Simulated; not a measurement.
A run. Input:

Input:
```yaml
crystal:
  lattice:
    - [3.7094058476, 0.0, 0.0]
    - [0.0, 3.7094058476, 0.0]
    - [0.0, 0.0, 3.7094058476]
  atoms:
    - { symbol: Ir, position: [0.5, 0.5, 0.5] }
    - { symbol: O, position: [0.5, 0.5, 0.0] }
    - { symbol: O, position: [0.0, 0.5, 0.5] }
    - { symbol: O, position: [0.5, 0.0, 0.5] }
kpoints:
  mp_grid: { grid: [11, 11, 11] }
basis: { xc_grid: 2 }
hamiltonian:
  xc: lda
  pseudopotentials: { kind: paw }
scf:
  occupations: { method: gaussian, width: 0.05 }
relax:
  f_tol: 0.002
  max_steps: 60
  cell: { stress_tol: 0.015 }
output: { eigenvalues: true }
```

Output (shortened):

```
Pseudopotential: Ir, paw, valence charge 17
Pseudopotential: O, paw, valence charge 6
Functional definition: SPW92
Crystal: 4 atoms, lattice volume = 51.040 Å³
Basis set: ecut = 420 eV, 1021 PW (Γ), exchange–correlation on 50×50×50 points (8 copies of the dense FFT grid, shifted against one another)
Bands: 22, of which v1, the nominal top of the filled ones, is band 18 counted from 1 (17 counted from 0)
Symmetry: 48 space group operations
Space group: Pm-3m (ITA 221), of the structure as read, at distance tolerance 3.7e-5 Å
k-points: 56 of 1331
SCF iter   1: F=—  HF=-13323.251147 eV  |F-HF|=—  |Δ(HF+E_count)|=         —  Δρ=1.54e-2  dr2=9.54e-2  ethr=1.77e-3  ⟨swp⟩=6.1  Hψ=5697  notcnv=0
preconditioner: auto → LDOS
SCF iter   2: F=—  HF=-13323.238701 eV  |F-HF|=—  |Δ(HF+E_count)|=   1.24e-2  Δρ=9.36e-3  dr2=4.87e-2  ethr=2.73e-4  ⟨swp⟩=2.0  Hψ=1877  notcnv=0  defer=27
SCF iter   3: F=—  HF=-13323.234658 eV  |F-HF|=—  |Δ(HF+E_count)|=   4.04e-3  Δρ=6.82e-3  dr2=2.57e-2  ethr=1.39e-4  ⟨swp⟩=1.0  Hψ=1205  notcnv=0  defer=27
SCF iter   4: F=—  HF=-13323.230986 eV  |F-HF|=—  |Δ(HF+E_count)|=   3.67e-3  Δρ=2.38e-3  dr2=4.46e-3  ethr=7.34e-5  ⟨swp⟩=2.0  Hψ=1571  notcnv=0  defer=27
SCF iter   5: F=—  HF=-13323.230062 eV  |F-HF|=—  |Δ(HF+E_count)|=   9.25e-4  Δρ=9.67e-4  dr2=5.12e-4  ethr=1.28e-5  ⟨swp⟩=2.6  Hψ=2118  notcnv=0  defer=27
SCF iter   6: F=—  HF=-13323.229950 eV  |F-HF|=—  |Δ(HF+E_count)|=   1.12e-4  Δρ=1.06e-4  dr2=8.01e-6  ethr=1.46e-6  ⟨swp⟩=1.6  Hψ=1663  notcnv=0  defer=27
SCF iter   7: F=—  HF=-13323.229952 eV  |F-HF|=—  |Δ(HF+E_count)|=   2.84e-6  Δρ=1.98e-5  dr2=1.54e-7  ethr=2.29e-8  ⟨swp⟩=2.4  Hψ=2026  notcnv=0  defer=27
SCF iter   8: F=-13323.229952 eV  HF=-13323.229952 eV  |F-HF|=4.67e-10  |Δ(HF+E_count)|=   1.74e-8  Δρ=2.66e-6  dr2=1.44e-9  ethr=2.86e-10  ⟨swp⟩=5.7  Hψ=4656  notcnv=0
SCF 1 converged in 8 iterations: F = -13323.229952 eV  dr2 = 1.44e-9
relax step   1: F+E_penalty+E_count = -13323.22995234 eV  Δ(F+E_penalty+E_count) = +0.000e0 eV  max|allowed force component| = 0.0 eV/Å  Δτ_max = 0.0000 Å  P = +0.110 GPa  Ω = 51.040 Å³  (8 SCF iters, dr2 threshold 1.00e-7 eV, accepted)
Crystal: 4 atoms, lattice volume = 51.060 Å³
iter 1 solved again at ethr=1.86e-8 eV; its pass at ethr=3.10e-3 eV (dr2=6.52e-6 eV) is discarded
SCF iter   1: F=—  HF=-13323.229842 eV  |F-HF|=—  |Δ(HF+E_count)|=         —  Δρ=1.21e-4  dr2=6.19e-6  ethr=1.86e-8  ⟨swp⟩=2.1  Hψ=6036  notcnv=0
preconditioner: auto → LDOS
SCF iter   2: F=—  HF=-13323.229841 eV  |F-HF|=—  |Δ(HF+E_count)|=   1.05e-6  Δρ=5.79e-5  dr2=1.47e-6  ethr=1.77e-8  ⟨swp⟩=2.6  Hψ=1986  notcnv=0
SCF iter   3: F=—  HF=-13323.229841 eV  |F-HF|=—  |Δ(HF+E_count)|=   9.47e-8  Δρ=4.33e-5  dr2=1.07e-6  ethr=4.20e-9  ⟨swp⟩=1.0  Hψ=1232  notcnv=0
SCF iter   4: F=—  HF=-13323.229841 eV  |F-HF|=—  |Δ(HF+E_count)|=   1.67e-7  Δρ=1.38e-5  dr2=1.59e-7  ethr=3.05e-9  ⟨swp⟩=1.3  Hψ=1434  notcnv=0
SCF iter   5: F=-13323.229841 eV  HF=-13323.229841 eV  |F-HF|=3.34e-9  |Δ(HF+E_count)|=   3.26e-8  Δρ=3.52e-6  dr2=4.85e-9  ethr=8.69e-11  ⟨swp⟩=3.0  Hψ=4528  notcnv=0
SCF 2 converged in 5 iterations: F = -13323.229841 eV  dr2 = 4.85e-9
relax step   2: F+E_penalty+E_count = -13323.22984065 eV  Δ(F+E_penalty+E_count) = +1.117e-4 eV  max|allowed force component| = 0.0 eV/Å  Δτ_max = 0.0000 Å  P = +0.020 GPa  Ω = 51.060 Å³  energy of the carried Pulay correction = -1.197e-4 eV  (5 SCF iters, …
Crystal: 4 atoms, lattice volume = 51.065 Å³
iter 1 solved again at ethr=1.07e-9 eV; its pass at ethr=3.10e-3 eV (dr2=3.73e-7 eV) is discarded
SCF iter   1: F=—  HF=-13323.229814 eV  |F-HF|=—  |Δ(HF+E_count)|=         —  Δρ=2.84e-5  dr2=3.57e-7  ethr=1.07e-9  ⟨swp⟩=2.1  Hψ=6035  notcnv=0
preconditioner: auto → LDOS
SCF iter   2: F=—  HF=-13323.229814 eV  |F-HF|=—  |Δ(HF+E_count)|=   5.40e-8  Δρ=1.47e-5  dr2=1.06e-7  ethr=1.02e-9  ⟨swp⟩=2.6  Hψ=2042  notcnv=0
SCF iter   3: F=—  HF=-13323.229814 eV  |F-HF|=—  |Δ(HF+E_count)|=   7.53e-9  Δρ=1.12e-5  dr2=7.24e-8  ethr=3.02e-10  ⟨swp⟩=1.0  Hψ=1232  notcnv=0
SCF iter   4: F=—  HF=-13323.229814 eV  |F-HF|=—  |Δ(HF+E_count)|=   1.23e-8  Δρ=2.66e-6  dr2=6.16e-9  ethr=2.07e-10  ⟨swp⟩=1.5  Hψ=1575  notcnv=0
SCF iter   5: F=-13323.229814 eV  HF=-13323.229814 eV  |F-HF|=9.09e-11  |Δ(HF+E_count)|=   1.32e-9  Δρ=6.15e-7  dr2=1.61e-10  ethr=2.93e-12  ⟨swp⟩=2.8  Hψ=4543  notcnv=0
SCF 3 converged in 5 iterations: F = -13323.229814 eV  dr2 = 1.61e-10
relax step   3: F+E_penalty+E_count = -13323.22981399 eV  Δ(F+E_penalty+E_count) = +2.666e-5 eV  max|allowed force component| = 0.0 eV/Å  Δτ_max = 0.0000 Å  P =  0.000 GPa  Ω = 51.065 Å³  energy of the carried Pulay correction = -1.467e-4 eV  (5 SCF iters, …
Crystal: 4 atoms, lattice volume = 51.065 Å³
iter 1 solved again at ethr=1.04e-7 eV; its pass at ethr=3.10e-3 eV (dr2=3.65e-5 eV) is discarded
SCF iter   1: F=—  HF=-13323.229965 eV  |F-HF|=—  |Δ(HF+E_count)|=         —  Δρ=5.47e-6  dr2=2.48e-9  ethr=1.04e-7  ⟨swp⟩=3.1  Hψ=8959  notcnv=0
preconditioner: auto → LDOS
SCF iter   2: F=—  HF=-13323.229968 eV  |F-HF|=—  |Δ(HF+E_count)|=   3.43e-6  Δρ=1.53e-6  dr2=4.60e-10  ethr=7.08e-12  ⟨swp⟩=3.4  Hψ=3010  notcnv=0
SCF iter   3: F=—  HF=-13323.229968 eV  |F-HF|=—  |Δ(HF+E_count)|=  1.11e-10  Δρ=1.87e-7  dr2=2.07e-11  ethr=1.32e-12  ⟨swp⟩=2.0  Hψ=1852  notcnv=0
SCF iter   4: F=—  HF=-13323.229968 eV  |F-HF|=—  |Δ(HF+E_count)|=  3.64e-12  Δρ=1.22e-7  dr2=9.63e-12  ethr=1.00e-12  ⟨swp⟩=5.4  Hψ=5266  notcnv=0
SCF iter   5: F=—  HF=-13323.229968 eV  |F-HF|=—  |Δ(HF+E_count)|=  1.82e-12  Δρ=8.59e-8  dr2=4.80e-12  ethr=1.00e-12  ⟨swp⟩=1.0  Hψ=1232  notcnv=0
SCF iter   6: F=-13323.229968 eV  HF=-13323.229968 eV  |F-HF|=0.00e0  |Δ(HF+E_count)|=  1.82e-12  Δρ=4.68e-8  dr2=1.13e-12  ethr=1.00e-12  ⟨swp⟩=4.0  Hψ=4119  notcnv=0
SCF 4 converged in 6 iterations: F = -13323.229968 eV  dr2 = 1.13e-12
relax step   4: F+E_penalty+E_count = -13323.22996827 eV  Δ(F+E_penalty+E_count) = -1.543e-4 eV  max|allowed force component| = 0.0 eV/Å  Δτ_max = 0.0000 Å  P = +0.004 GPa  Ω = 51.065 Å³  stress off target by 4.12e-3 GPa  SCF on the basis re-selected at this …
basis re-selected at this cell: Δ(F+E_penalty+E_count) = -1.543e-4 eV, ΔP = +0.004 GPa vs the last step
the relaxation is at rest under the 48 symmetry operations that the run kept from its start: a minimum is not shown …
SCF converged after 6 iterations
Stability not checked: this state was not tested for a lower state beside it, because too few of the mixer's solves of this state at the end of the SCF gave a …
Free energy (F): -13323.229968 eV
Harris-Foulkes:  -13323.229968 eV  (|F-HF|=0.00e0)
Internal energy: -13323.220712 eV  (E = F + TS)
E sigma→0 (E₀):  -13323.225340 eV
Entropy (-TS):   -0.009256 eV (-2.314 meV/atom)
Fermi energy:    8.150297 eV
--- Per-component energies (eV) ---
  E_band       = -439.830409
  E_kinetic    = 1137.838968
  E_local      = -3662.358720  (includes V_loc(G=0)·N_el)
  E_nonlocal   = 229.252627
  E_hartree    = 1386.848993
  E_xc         = -478.149308
  E_vxc        = -572.049691  (∫ρ·V_xc dr)
  E_paw        = -9393.274825  (= ΣΔE_a)
  E_vpaw       = -346.219134  (= ΣTr[D̂ρ^β])
  E_aug_tail   = 0.007563  (compensation charges beyond the density's cutoff)
  E_ewald      = -2544.088375
  E_core_change = 0.702367  (= ΣΔE_core)
  E_smearing   = -0.009256  (= −TS)
  E_closure    =  0.000000  (closes the sum)
  Σ components = -13323.229968   (vs F -13323.229968, Δ=0.00e0)
  [band-id]    e_kinetic+e_local+e_nonlocal+2·e_hartree+e_vxc+e_vpaw+e_augmentation_tail = -439.830402   (vs E_band -439.830409, Δ=6.70e-6)
--- Forces (eV/Å), atoms counted from 1 ---
  atom   1  Ir     0.00000000     0.00000000     0.00000000
  atom   2  O      0.00000000     0.00000000     0.00000000
  atom   3  O      0.00000000     0.00000000     0.00000000
  atom   4  O      0.00000000     0.00000000     0.00000000
  max |Σ_I F_I| component: 0.0 eV/Å
--- Stress (GPa, compression-positive) ---
        0.004117       0.000000       0.000000
        0.000000       0.004117       0.000000
        0.000000       0.000000       0.004117
  P = ⅓ Tr σ = 0.0041 GPa (0.041 kbar)
--- Band table (eV; the first three rows and the last of 56) ---
  k-point 0: bands = ["-87.5094", "-44.2380", "-44.2380", "-44.2380", "-12.2167", "-11.1698", "-11.1698", "2.5752", "2.5752", "2.5752", "3.7919", "3.7919", "3.7919", "5.4706", "5.4706", "5.4706", "5.5059", "5.5059", "5.5059", "8.1832", "8.1832", "13.6632"]
  k-point 1: bands = ["-87.5094", "-44.2393", "-44.2379", "-44.2379", "-12.1710", "-11.1677", "-11.1179", "2.1213", "2.5214", "2.5214", "3.5510", "3.5510", "3.7943", "5.1086", "5.4788", "5.4865", "5.4865", "5.8753", "5.8753", "8.1838", "8.8780", "13.8184"]
  k-point 2: bands = ["-87.5095", "-44.2427", "-44.2376", "-44.2376", "-12.0626", "-11.1621", "-10.9494", "0.9818", "2.3254", "2.3254", "3.2236", "3.2236", "3.8008", "4.6598", "5.4055", "5.4935", "5.4935", "6.6418", "6.6418", "8.1855", "10.0951", "14.2636"]
  k-point 55: bands = ["-87.5098", "-44.2508", "-44.2508", "-44.2508", "-9.9643", "-9.9343", "-9.9343", "-2.3577", "-2.3577", "-1.3585", "0.0078", "0.0147", "0.0147", "6.7571", "6.7571", "6.7769", "9.1100", "9.1336", "9.1336", "15.8471", "15.8471", "15.8601"]
--- Relaxed structure (3 steps of the walk, 3 accepted, 1 SCFs on fresh bases) ---
  F+E_penalty+E_count = -13323.22996827 eV   max|allowed force component| = 0.0 eV/Å   (the final SCF, on the basis selected at the relaxed cell)
  cell:  # Å, volume = 51.0646 Å³
    - [3.7099938921174314, 0.0, 0.0]
    - [0.0, 3.7099938921174314, 0.0]
    - [0.0, 0.0, 3.7099938921174314]
  atoms:
    - { symbol: Ir, position: [0.5, 0.5, 0.5] }
    - { symbol: O, position: [0.5, 0.5, -1.2348172960625944e-48] }
    - { symbol: O, position: [7.92238976726868e-40, 0.5, 0.5] }
    - { symbol: O, position: [0.5, 0.0, 0.5] }
```

Cost: about 12 core-seconds (a rough figure) on shared cores.

The workflow started from a Materials Project entry (that database holds measured and hypothetical structures alike); the Crystallography Open Database copy checked does not list it. Whether it is the stable phase at ambient conditions was not checked. Symmetry was held in the LDA relaxation; its stability against distortions is not shown here. The run is not spin-polarised. Spin–orbit coupling is left out wherever it is not named.

Potentials: the later of the program's two PAW sets.

The program is a plane-wave DFT code.
